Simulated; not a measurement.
ZrSiS:
```xyz
6
Lattice="3.5530 0.0000 0.0000 0.0000 3.5530 0.0000 0.0000 0.0000 8.1395" Properties=species:S:1:pos:R:3 pbc="T T T"
S      0.0000     1.7765     5.0622
S      1.7765     0.0000     3.0773
Si     0.0000     0.0000     0.0000
Si     1.7765     1.7765     0.0000
Zr     0.0000     1.7765     2.1909
Zr     1.7765     0.0000     5.9486
```

Relaxed with PBE. Special points in fractions of this cell's reciprocal vectors: Γ (0.000, 0.000, 0.000); X (0.000, 0.500, 0.000); M (0.500, 0.500, 0.000); Z (0.000, 0.000, 0.500); R (0.000, 0.500, 0.500); A (0.500, 0.500, 0.500).

**Question.** List the band energies nearest the Fermi level at these points for plane-wave PAW PBE.

**Answer.** In eV from the Fermi level; about four levels below and three above (degenerate sets whole), none deeper than 8.9 eV; points with the same levels are listed once.

```tsv
k	below	above
Γ	-2.26 -2.21 -2.21 -1.32	0.21 0.71 1.23 1.23
X	-1.96 -1.96 -0.65 -0.65	0.63 0.63 2.16 2.16
M	-3.89 -3.89 -2.23 -2.23	2.79 2.79 2.90 2.90
Z	-2.71 -2.71 -2.50 -2.13 -2.13	1.12 1.15 1.32
R	-2.03 -2.03 -0.44 -0.44	0.68 0.68 1.77 1.77
A	-3.70 -3.70 -2.22 -2.22	1.13 1.13 2.92 2.92
```

Space group P4/nmm. The workflow started from an entry of the Crystallography Open Database (COD). Its standing as an ambient phase is unchecked. Symmetry was held in the PBE relaxation; whether a distortion lowers the energy is not shown. The run is not spin-polarised. Scalar-relativistic: spin–orbit coupling is off unless named, which matters more the heavier the elements.

Potentials: the later of the program's two PAW sets.
